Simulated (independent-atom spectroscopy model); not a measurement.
## Li₂Co₃P₄O₁₄: X-ray fluorescence

Material: Li₂Co₃P₄O₁₄, density 3.559 g/cm³ (from a DFT-relaxed cell). Calculated with the Sherman equation for a thick sample under monochromatic light: primary fluorescence only, ideal detector. Only a fixed set of main lines is modelled (Kα, Kβ; from Sc Lℓ, Lη, Lα, Lβ1-4,6,15, Lγ1-3; from Gd Mα and Mβ, which are rough), and Siegbahn partners within 80 eV are merged at their weighted mean. Lines under 1 keV or 0.3 % are left out.

Conditions: 59.54 keV photons, incidence 45°, take-off 45° from the surface.

```
energy (keV)  assignment  relative intensity  depth (μm)
       6.925    Co Kα1,2               100.0          36
       7.649    Co Kβ1,3                17.8          47
```

The depth is the 1/e sampling depth of each line in this geometry.

No peak is listed for Li, P, O: its lines are not excited, lie outside the range or fall under the cut.
